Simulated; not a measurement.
Input:

Relaxed TiPbO₃ (tetragonal-perovskite type, space group P4mm):

```xyz
5
Lattice="3.8382 0.0000 0.0000 0.0000 3.8382 0.0000 0.0000 0.0000 4.7854" Properties=species:S:1:pos:R:3 pbc="T T T"
Ti     1.9191     1.9191     2.3029
Pb     0.0000     0.0000     0.1924
O      1.9191     1.9191     4.0427
O      1.9191     0.0000     1.7701
O      0.0000     1.9191     1.7701
```

In each cell atom 4 (O, nearest neighbour Ti at 1.992 Å; its periodic images, 3.8 Å or more away, move with it) moves by s·(1.000, 0.000, 0.000) (along Cartesian x), the rest being held.

Method: PBE (plane waves to 420 eV, PAW, scalar-relativistic). k mesh 7×7×6 (Γ-centred), Fermi-Dirac smearing 0.05 eV. Energies are smeared free energies. Spin-orbit coupling is left out, though Pb is heavy. The PAW data are the program's earlier set. TiPbO3 is run without spin polarisation. TiPbO3 was relaxed with its symmetry unable to fall. ΔE is measured from the undisplaced structure.

The scan covers s from -0.600 to 0.600 Å in 11 points.

Is this a single well or a double well?

A single well with its minimum at or next to zero displacement.

Is the energy the same for equal positive and negative displacements?

Even: the same for both signs. With its periodic images moving along, the atom's site symmetry in this cell is mm2.

What is the force constant k = d²E/ds² of this move at s = 0?

6.04 eV/Å².

(A displaced cell: forces are minus the slopes of the energy, force constants its curvatures, and phonons follow from these.)
